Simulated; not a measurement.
**Calculated electric field gradients for Bi2Te3**

The cell is a Materials Project structure (computed, not necessarily an observed phase).

```xyz
5
Lattice="2.2091 1.2754 10.7524 -2.2091 1.2754 10.7524 0.0000 -2.5508 10.7524" Properties=species:S:1:pos:R:3 pbc="T T T"
Bi    0.0000    0.0000   19.4566
Bi    0.0000    0.0000   12.8007
Te    0.0000    0.0000   25.2637
Te    0.0000    0.0000    0.0000
Te    0.0000    0.0000    6.9936
```

Atom numbers follow the list; atoms alike are taken as one site, whose name carries the number of the first.

Level of theory: DFT, PBE, plane waves and PAW, scalar-relativistic, 420 eV cutoff, Γ-centred 9×9×9 k-points, Fermi–Dirac smearing 0.01 eV.

C_Q = eQV_zz/h, which is 24.18 MHz for Q = 1 b and V_zz = 10²¹ V/m²; η = (V_xx − V_yy)/V_zz. ν_Q = 3|C_Q|/[2I(2I − 1)].

²⁰⁹Bi: I = 9/2, Q = -516.0 mb. Q values from Pyykkö, Mol. Phys. 116, 1328 (2018).

| site | atoms (order as listed) | first shell | C_Q (MHz) | η | ν_Q (MHz) |
| --- | --- | --- | --- | --- | --- |
| Bi | 1, 2 | 6 Te at 3.07–3.27 Å | -19.5 | 0.00 | 0.813 |

An axis of threefold or higher order runs through Bi, so V_zz lies along it and η is zero.

Te has no stable isotope with a ground-state quadrupole moment in the table, so these sites are left out.

Spin–orbit coupling is left out, which by the program's warning shifts gradients at and beside heavy atoms such as Bi by some per cent, and by up to a factor of two. Newer work puts Q(²⁰⁹Bi) near −420 mb, which would lower these couplings by about a fifth.

Hardware: 1 thread of Arm Neoverse N1 (aarch64; 36 cores open to the job, memory cap 3.0 GiB, no GPU), a shared host with a load of 0.9 a core. Wall time 1.7 min, CPU time 1.7 min, peak memory 0.77 GiB.
